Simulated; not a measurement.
BeS (zinc blende, F-43m), a = b = c = 4.8759 Å, α = β = γ = 90.00°; the cell used has 2 atoms.

Relaxed with PBE.

Decompose the optical modes at the zone centre into irreducible representations, and say which are infrared and Raman allowed.

Point group -43m: Γ_opt = T2. Infrared: T2. Raman: T2.

Assign frequencies (DFPT, the unnamed program at the PBE level (PAW); without the LO–TO term).

T2 558 cm⁻¹.

The PBE relaxation kept the symmetry of its start; phonons on a q-mesh show no instability.

Potentials: the later of the program's two PAW sets.
